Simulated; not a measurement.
## OsRu2: reading a single point

```
CELL_PARAMETERS angstrom
0.00000 3.53900 3.53900
3.53900 0.00000 3.53900
3.53900 3.53900 0.00000
ATOMIC_POSITIONS crystal
Os 0.00000 0.00000 0.00000
Os 0.25000 0.25000 0.25000
Ru 0.62500 0.62500 0.62500
Ru 0.12500 0.62500 0.62500
Ru 0.62500 0.62500 0.12500
Ru 0.62500 0.12500 0.62500
```

Single point with PBE, no spin polarisation. Cutoff 420 eV, PAW datasets, 8×8×8 Γ-centred k mesh, fermi-dirac filling (width 0.036 eV).

- Forces: The forces vanish by the symmetry of the sites.
- Contacts: Ru–Ru at 2.50 Å: least valence density 0.54 e/Å³ and ELF 0.30 there. Os–Ru at 2.93 Å: least valence density 0.30 e/Å³ and ELF 0.34 there. Os–Os at 3.06 Å: least valence density 0.26 e/Å³ and ELF 0.35 there. Both are smooth PAW fields, read partly inside the augmentation spheres.
- Electronic structure: It is a metal, with about 9.7 states/eV a cell as the mean within 0.25 eV of the Fermi level, mostly Ru d (71 %) and Os d (26 %).
- Formation energy: 0.72 eV an atom against the elements' usual phases (free molecules for gases, crystals otherwise, with no correction for O₂ or N₂), so at this geometry it isn't bound against them. Relaxing would lower it.

Origin: a known structure type with other elements, at an estimated volume, so it need not be a known compound. Caveats: many states at the Fermi level without spin polarisation, so a magnetic state may lie lower.

The run behind this (6 atoms in its input) took 52 s on one thread (processor not recorded). The program was a development build.
